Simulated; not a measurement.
Consider the following.

Ru$_{2}$C:
```cif
data_C2Ru4
_chemical_formula_sum 'Ru4 C2'
_space_group_name_H-M_alt 'P4/nmm :1'
_space_group_IT_number 129
_space_group_name_Hall 'P 4ab 2ab -1ab'
_cell_length_a 3.76197
_cell_length_b 3.76197
_cell_length_c 4.79848
_cell_angle_alpha 90.000
_cell_angle_beta 90.000
_cell_angle_gamma 90.000
loop_
_space_group_symop_operation_xyz
  'x, y, z'
  '-y+1/2, x+1/2, z'
  '-x, -y, z'
  'y+1/2, -x+1/2, z'
  'x+1/2, -y+1/2, -z'
  '-y, -x, -z'
  '-x+1/2, y+1/2, -z'
  'y, x, -z'
  '-x+1/2, -y+1/2, -z'
  'y, -x, -z'
  'x+1/2, y+1/2, -z'
  '-y, x, -z'
  '-x, y, z'
  'y+1/2, x+1/2, z'
  'x, -y, z'
  '-y+1/2, -x+1/2, z'
loop_
_atom_site_label
_atom_site_type_symbol
_atom_site_symmetry_multiplicity
_atom_site_Wyckoff_symbol
_atom_site_fract_x
_atom_site_fract_y
_atom_site_fract_z
_atom_site_occupancy
Ru1 Ru 2 a 0.00000 0.00000 0.00000 1
Ru2 Ru 2 c 0.50000 0.00000 0.41581 1
C1 C 2 c 0.00000 0.50000 0.18277 1
```

This is the PBEsol-relaxed structure.

Q: All from PBEsol in a plane-wave PAW code, unless another level is named. Give the highest zone-centre frequency.

A: 768 cm⁻¹.

Q: Give the bulk modulus (Birch–Murnaghan fit).

A: 315 GPa.

A made-up cell: these elements were put on the sites of a structure type; neither database checked (COD, Materials Project) lists it. Its standing as an ambient phase is unchecked. The cell was relaxed with PBEsol under the symmetry of its start; whether a distortion lowers the energy is not shown. No spin polarisation was allowed. As this level gives no gap, phonon frequencies hold no LO–TO term and depend on the k-mesh and smearing (Fermi–Dirac, 0.1 eV here).

Potentials: the earlier of the program's two PAW sets. The files were generated under PBE; for other functionals the program regenerates the frozen cores, and for LDA and PBEsol the local potential too.
